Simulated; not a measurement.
With DFT-r²SCAN with PAW potentials, AlN in the rock salt structure (Fm-3m) relaxes to a = 4.036 Å. Al has 6 nearest neighbours from 2.02 Å (octahedral); N has 6 nearest neighbours from 2.02 Å (octahedral). Against the elements it lies at -1.46 eV/atom, with no fitted shifts.

The Kohn–Sham gap is 5.53 eV (indirect). The valence maximum lies at Γ and the conduction minimum at X (3 equivalent valleys). HSE06 on the same cell gives 6.09 eV. The electron mass is 0.34, 0.34, 0.57 mₑ (principal values).

An equation-of-state fit gives a bulk modulus of 276 GPa. The relaxed-ion elastic constants in GPa are C11 = 469, C12 = 180, C44 = 339. The elastic constants imply a Debye temperature near 1240 K. Bader charges are Al +2.54, N -2.54 e.

This is a known high-pressure phase of the composition, computed here at zero pressure and temperature. Symmetry was held in the r²SCAN relaxation; its stability against distortions is not shown here. The volume moved by -17 % from the start of the relaxation. The references are the lowest solids computed at this level, not always the standard phases (solids in place of the gases).

Potentials: the earlier of the program's two PAW sets. The files were generated under PBE; for other functionals the program regenerates the frozen cores, and for LDA and PBEsol the local potential too.
